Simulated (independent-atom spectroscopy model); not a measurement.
Neutron scattering length density of PH₆NO₂

Material: PH₆NO₂, density 1.538 g/cm³ (from a DFT-relaxed cell). Computed from tabulated neutron scattering lengths and cross sections; absorption goes as the wavelength, and magnetic scattering is left out.

Wavelength 1.798 Å, hydrogen as the natural mixture.

| Item | Value |
| --- | --- |
| Scattering length density | 0.408 × 10⁻⁶ Å⁻² |
| Critical q | 0.00453 Å⁻¹ |
| Absorption coefficient | 0.0454 cm⁻¹ |
| Incoherent coefficient | 5.38 cm⁻¹ |
| N × coherent cross section (no crystal structure) | 0.372 cm⁻¹ |
| 1/e length, absorption and incoherent | 1.84 mm |
| X-ray scattering length density at Cu Kα (rₑNΣf₁, Henke) | 14.0 × 10⁻⁶ Å⁻² |
